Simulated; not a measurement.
K$_{3}$AuO (anti-perovskite, Pm-3m), a = b = c = 5.315 Å, α = β = γ = 90.00°.

Relaxed with PBE.

Task: Which orbitals make up the states near the band edges in DFT-PBE with PAW potentials?

Result: Top 1 eV of the valence band: O 2p 88 %, K 4s 6 %. Bottom 1 eV of the conduction band: K 4s 59 %, O 2p 8 %, outside the projected shells 26 %. Projections are on Löwdin-orthogonalised atomic valence shells; empty p or d shells of many metals are not among them.

Task: Tabulate the density of states.

Result: States/eV per cell of 5 atoms, in 0.25 eV bins, energy from the valence-band maximum.

| E (eV) | total | Au 5d | O 2p | K 4s |
|---|---|---|---|---|
| -7.85 | 0.00 | 0.00 | 0.00 | 0.00 |
| -7.60 | 0.00 | 0.00 | 0.00 | 0.00 |
| -7.35 | 0.00 | 0.00 | 0.00 | 0.00 |
| -7.10 | 0.00 | 0.00 | 0.00 | 0.00 |
| -6.85 | 0.00 | 0.00 | 0.00 | 0.00 |
| -6.60 | 0.00 | 0.00 | 0.00 | 0.00 |
| -6.35 | 0.00 | 0.00 | 0.00 | 0.00 |
| -6.10 | 0.00 | 0.00 | 0.00 | 0.00 |
| -5.85 | 0.00 | 0.00 | 0.00 | 0.00 |
| -5.60 | 0.00 | 0.00 | 0.00 | 0.00 |
| -5.35 | 0.00 | 0.00 | 0.00 | 0.00 |
| -5.10 | 0.00 | 0.00 | 0.00 | 0.00 |
| -4.85 | 0.00 | 0.00 | 0.00 | 0.00 |
| -4.60 | 0.00 | 0.00 | 0.00 | 0.00 |
| -4.35 | 0.00 | 0.00 | 0.00 | 0.00 |
| -4.10 | 0.00 | 0.00 | 0.00 | 0.00 |
| -3.85 | 0.00 | 0.00 | 0.00 | 0.00 |
| -3.60 | 0.00 | 0.00 | 0.00 | 0.00 |
| -3.35 | 0.00 | 0.00 | 0.00 | 0.00 |
| -3.10 | 38.48 | 37.23 | 0.02 | 0.49 |
| -2.85 | 3.33 | 2.18 | 0.01 | 0.33 |
| -2.60 | 3.58 | 0.28 | 0.03 | 0.67 |
| -2.35 | 2.61 | 0.05 | 0.01 | 0.17 |
| -2.10 | 0.00 | 0.00 | 0.00 | 0.00 |
| -1.85 | 0.00 | 0.00 | 0.00 | 0.00 |
| -1.60 | 0.00 | 0.00 | 0.00 | 0.00 |
| -1.35 | 0.00 | 0.00 | 0.00 | 0.00 |
| -1.10 | 0.00 | 0.00 | 0.00 | 0.00 |
| -0.85 | 1.92 | 0.01 | 1.61 | 0.21 |
| -0.60 | 8.31 | 0.02 | 7.09 | 0.68 |
| -0.35 | 6.23 | 0.01 | 5.50 | 0.35 |
| -0.10 | 7.54 | 0.01 | 6.97 | 0.13 |
| 0.15 | 0.00 | 0.00 | 0.00 | 0.00 |
| 0.40 | 0.00 | 0.00 | 0.00 | 0.00 |
| 0.65 | 0.10 | 0.00 | 0.00 | 0.07 |
| 0.90 | 0.66 | 0.00 | 0.05 | 0.42 |
| 1.15 | 1.38 | 0.00 | 0.11 | 0.84 |
| 1.40 | 2.82 | 0.01 | 0.22 | 1.64 |
| 1.65 | 2.90 | 0.01 | 0.19 | 1.64 |
| 1.90 | 2.85 | 0.01 | 0.16 | 1.54 |
| 2.15 | 2.50 | 0.01 | 0.10 | 1.13 |
| 2.40 | 2.46 | 0.01 | 0.05 | 0.74 |
| 2.65 | 3.15 | 0.01 | 0.04 | 0.76 |
| 2.90 | 3.89 | 0.00 | 0.02 | 0.50 |
| 3.15 | 0.99 | 0.00 | 0.01 | 0.11 |
| 3.40 | 0.28 | 0.00 | 0.00 | 0.01 |
| 3.65 | 0.02 | 0.00 | 0.00 | 0.00 |
| 3.90 | 0.05 | 0.00 | 0.00 | 0.02 |
| 4.15 | 0.22 | 0.00 | 0.00 | 0.07 |
| 4.40 | 0.51 | 0.00 | 0.00 | 0.10 |
| 4.65 | 1.05 | 0.00 | 0.00 | 0.12 |
| 4.90 | 2.57 | 0.01 | 0.05 | 0.63 |
| 5.15 | 5.34 | 0.03 | 0.10 | 1.53 |
| 5.40 | 6.72 | 0.02 | 0.08 | 0.72 |

The workflow started from a Materials Project entry (that database holds measured and hypothetical structures alike); the Crystallography Open Database files this formula in space group No. 221, but the cells were not matched. Its standing as an ambient phase is unchecked. Symmetry was held in the PBE relaxation; its stability against distortions is not shown here. Spin–orbit coupling is left out wherever it is not named.

Potentials: the later of the program's two PAW sets.
